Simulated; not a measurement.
The relaxed structure here is a generated cell of Te2Mo: the first start was made by a random draw of sites in a space group, and the end was not matched to a known phase here, so it may be hypothetical. Known forms of Te2Mo include space group No. 194.

One stationary structure of Te₂Mo. Space group P4mm (No. 99). Method: PBEsol (plane waves to 420 eV, PAW, scalar-relativistic).

```cif
data_Mo2Te4
_chemical_formula_sum 'Mo2 Te4'
_space_group_name_H-M_alt 'P 1'
_space_group_IT_number 1
_cell_length_a 3.94496
_cell_length_b 3.94496
_cell_length_c 10.18364
_cell_angle_alpha 90.000
_cell_angle_beta 90.000
_cell_angle_gamma 90.000
loop_
_space_group_symop_operation_xyz
  'x, y, z'
loop_
_atom_site_label
_atom_site_type_symbol
_atom_site_fract_x
_atom_site_fract_y
_atom_site_fract_z
_atom_site_occupancy
Mo1 Mo 0.00000 0.50000 0.30959 1
Mo2 Mo 0.50000 0.00000 0.30959 1
Te1 Te 0.00000 0.00000 0.72591 1
Te2 Te 0.00000 0.50000 0.04394 1
Te3 Te 0.50000 0.00000 0.04394 1
Te4 Te 0.50000 0.50000 0.50563 1
```

| Property | Result |
|---|---|
| Volume per atom | 26.41 Å³ |
| Band gap | zero (metallic) |
| Density of states at the Fermi level | about 0.79 states/eV/atom (0.05 eV Fermi–Dirac broadening, 12×12×5 k-mesh) |
| Shortest distances | Mo–Te 2.71 Å; Mo–Mo 2.79 Å; Te–Te 2.79 Å |
| k-mesh | 12×12×5 |

Band energies at high-symmetry points (eV from the Fermi level; labels of this space group; no spin-orbit coupling), from −5 eV up to 4.1 eV:

```
point                                                                                                                           energies
-----  ---------------------------------------------------------------------------------------------------------------------------------
Γ                                  -3.63 -3.10 -3.00 -3.00 -1.85 -1.26 -0.09 0.03 0.03 0.76 0.76 1.62 1.62 1.68 2.29 2.76 2.80 3.84 3.84
X                -4.64 -3.87 -3.61 -2.89 -2.73 -2.34 -2.31 -2.13 -1.50 -1.05 -0.71 -0.62 -0.37 -0.16 -0.03 0.29 0.36 0.60 0.88 1.25 1.99
M                        -4.51 -4.51 -3.51 -3.43 -3.43 -2.51 -2.46 -2.46 -1.12 -1.00 -0.87 -0.87 0.54 0.54 1.29 1.43 1.71 2.65 2.65 3.97
Z                          -4.70 -3.65 -3.10 -2.97 -2.97 -1.52 -1.27 -0.68 -0.18 -0.18 0.84 0.84 1.68 1.86 1.86 2.39 2.80 3.43 3.82 3.82
R      -4.68 -4.43 -4.15 -4.14 -2.89 -2.73 -2.30 -2.29 -2.19 -1.44 -1.22 -0.71 -0.42 -0.37 -0.35 0.02 0.29 0.64 0.82 1.01 1.65 1.97 3.56
A                        -4.67 -4.67 -3.54 -2.93 -2.93 -2.70 -2.45 -2.45 -1.50 -1.50 -0.92 -0.57 0.52 0.52 0.83 1.29 1.71 3.37 3.37 3.39
```

Half of the Te atoms form a flat square net, each with four Te neighbours at 2.79 Å. The run was not spin-polarised, so magnetic states were not tried.

The run could not lose the symmetry of its start, so the end can be a saddle point.
